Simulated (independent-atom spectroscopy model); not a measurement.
# Microprobe k-ratios of CsHgBr₃

Material: CsHgBr₃, density 4.956 g/cm³ (from a cell in the Crystallography Open Database). k-ratios are calculated against notional pure-element standards by Monte Carlo with 8000 tracks; absorption is included, secondary fluorescence is not, and H to Be give no line.

Beam 10 keV at normal incidence, take-off angle 40°.

```csv
line,mass share (%),k-ratio,k / mass fraction,escaping fraction,mean depth (nm)
Cs Lα,23.2,0.221,0.95,0.94,140
Hg Mα,35.0,0.280,0.80,0.79,180
Br Lα,41.8,0.391,0.93,0.74,190
```

Run: 0.45 s of CPU time on 1 thread of Intel(R) Xeon(R) Processor @ 2.60GHz (shared host), peak memory 0.87 GiB. The time includes the standards where they had not yet been cached.
